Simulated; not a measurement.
## YHSe: from a migration barrier to a jump rate

Theory: DFT PBE, scalar-relativistic, plane waves, PAW. Cutoff 420 eV, Γ-centred 3×3×4 k-points, Gaussian smearing of 0.05 eV. No spin polarisation.

In a supercell of 24 sites an atom of Se jumps into a neighbouring Se vacancy, a = 3.84 Å from site to site in the perfect crystal, with a cell charge of +2 (uniform background, no finite-size correction). The half-way point, relaxed in its symmetry, lies 2.444 eV above the relaxed vacancy. Take it as the barrier; the order of the saddle wasn't checked, and the cell is small.

Question: With an assumed attempt frequency of 10¹³ s⁻¹, how often does the jump happen, and how fast does the vacancy diffuse?

Answer: Transition-state theory gives Γ = ν exp(−E/k_BT), and one such jump direction contributes Γa²/6 to the vacancy's diffusion coefficient averaged over directions:

| T (K) | E/k_BT | Γ (1/s) | Γa²/6 (cm²/s) |
| --- | --- | --- | --- |
| 300 | 94.5 | 8.7 × 10^-29 | 2.1 × 10^-44 |
| 600 | 47.3 | 2.9 × 10^-8 | 7.3 × 10^-24 |
| 1000 | 28.4 | 4.8 × 10^0 | 1.2 × 10^-15 |
| 1500 | 18.9 | 6.1 × 10^4 | 1.5 × 10^-11 |

The rate reaches one jump a second at T = E/(k_B ln 10¹³) = 948 K. The number of equivalent jumps multiplies D if they link up through the crystal; a hop between two sites alone gives no long-range diffusion, which then waits on a higher barrier. In either case the atoms' own diffusion carries the vacancy concentration and a correlation factor besides. Rows above the melting point are formal, and so are rows where E/k_BT falls under about 3, since the theory needs rare jumps.

Question: How much does an error of 0.1 eV in the barrier matter?

Answer: It multiplies the rate by exp(0.1 eV/k_BT): 48 at 300 K and 3.2 at 1000 K, more than the usual doubt about ν at low temperature.

Cost: 2 runs of about 15 core-minutes in all, on Arm Neoverse V2 (shared hosts).